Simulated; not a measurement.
BaAlHO₂:
```
CELL_PARAMETERS angstrom
      3.85677     0.00000     0.00000
      0.00000     3.85677     0.00000
      0.00000     0.00000     4.01728
ATOMIC_POSITIONS crystal
  Ba 0.50000 0.50000 0.50000
  Al 0.00000 0.00000 0.00000
  O  0.50000 0.00000 0.00000
  O  0.00000 0.50000 0.00000
  H  0.00000 0.00000 0.50000
```

Relaxed with PBE. Special points in fractions of this cell's reciprocal vectors: Γ (0.000, 0.000, 0.000); X (0.000, 0.500, 0.000); M (0.500, 0.500, 0.000); Z (0.000, 0.000, 0.500); R (0.000, 0.500, 0.500); A (0.500, 0.500, 0.500).

Task: List the band energies nearest the valence-band maximum at these points for plane-wave PAW PBE.

Result: In eV from the valence-band maximum; about four levels below and three above (degenerate sets whole), none deeper than 8.9 eV; points with the same levels are listed once.

| k | below | above |
|---|---|---|
| Γ | -2.10 -1.59 -0.76 -0.76 | 4.08 5.00 6.83 6.83 |
| X | -2.28 -1.68 -1.62 -1.50 | 3.36 5.42 5.47 |
| M | -2.75 -2.75 -2.24 -1.96 -0.04 | 3.82 8.09 8.09 |
| Z | -2.43 -1.13 -1.13 -0.59 | 2.41 6.25 7.82 7.82 |
| R | -2.89 -2.37 -1.15 -0.90 | 4.29 4.47 5.35 |
| A | -1.94 -1.43 -1.43 0.00 | 6.04 6.04 6.44 |

Space group P4/mmm. The start of the workflow was typed in or built on a structure type; neither database checked (COD, Materials Project) lists it. Whether it is the stable phase at ambient conditions was not checked. The cell was relaxed with PBE under the symmetry of its start; whether a distortion lowers the energy is not shown. Spin–orbit coupling is left out wherever it is not named.

Potentials: the earlier of the program's two PAW sets.
